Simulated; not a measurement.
**Gradients around a point defect in ZrO2 with Ti replacing Zr**

Defect: Ti replacing Zr, neutral cell, 24 atoms; a supercell of ZrO2 (fluorite type, Fm-3m) built from an entry of the Crystallography Open Database (COD), with the ions relaxed around the defect (PBE).

```cif
data_Zr7TiO16
_symmetry_space_group_name_H-M 'Fm-3m'
_symmetry_Int_Tables_number 225
_cell_length_a 10.1400
_cell_length_b 10.1400
_cell_length_c 10.1400
_cell_angle_alpha 90.000
_cell_angle_beta 90.000
_cell_angle_gamma 90.000
loop_
_atom_site_label
_atom_site_type_symbol
_atom_site_symmetry_multiplicity
_atom_site_Wyckoff_symbol
_atom_site_fract_x
_atom_site_fract_y
_atom_site_fract_z
Ti Ti 4 a 0.0000 0.0000 0.0000
Zr2 Zr 24 d 0.2500 0.2500 0.0000
Zr8 Zr 4 b 0.5000 0.5000 0.5000
O9 O 32 f 0.1222 0.1222 0.1222
O12 O 32 f 0.6256 0.3744 0.3744
```

One atom of each set is listed; the run and its k-mesh use a cell of 24 atoms with edges of 7.17, 7.17, 7.17 Å.

Level of theory: DFT, PBE, plane waves and PAW, scalar-relativistic, 420 eV cutoff, Γ-centred 3×3×3 k-points, Fermi–Dirac smearing 0.01 eV.

V_zz is the principal component of the electric field gradient with the largest magnitude, η = (V_xx − V_yy)/V_zz and C_Q = eQV_zz/h.


(1) List the sites by distance from the defect with their parameters.

Results:

(1) The run is not spin-polarised.

```
site  atoms alike  distance (Å)  V_zz (10²¹ V/m²)     η  C_Q (MHz)
  Ti            1          0.00              0.00     –          0
  O9            8          2.15              1.99  0.00      -1.23
 Zr2            6          3.59              1.05  0.16      -4.48
 O12            8          4.20              0.63  0.00     -0.392
 Zr8            1          5.07              0.00     –          0
```

In the pure host every site is cubic and has no gradient, so all of these come from the defect and its images.

The impurity has 8 O at 2.15 Å.

The defect repeats with the cell of 24 atoms, so it feels its images. Zr2, O12 and Zr8 lie about as near to a second image as to the first, so V_zz and η there (zeros too) aren't those beside a lone defect. The relaxation keeps the site symmetry m-3m of the start, so the impurity can't leave its site; a start off the site could end lower. This high-symmetry form of ZrO2 is unstable when cold, to shifts of the oxygen columns, towards the tetragonal form. The symmetry of the cell holds that distortion back, wholly or in part, and it would change the field gradients, the more the larger the distortion. Without spin–orbit coupling (the program notes it for Zr) the gradients can shift by some per cent, and by up to a factor of two, as the program warns.

Timing: a run of the calculation behind this (24 atoms in its input) took 39 s (wall time) on one thread of Arm Neoverse V2. The command was `dft run input.yaml --threads 1 --pin off --max-ram 2560MiB --backend cpu --events-out ev --progress --plain --runs-dir out`. The machine was shared with other jobs. The program was a development build.
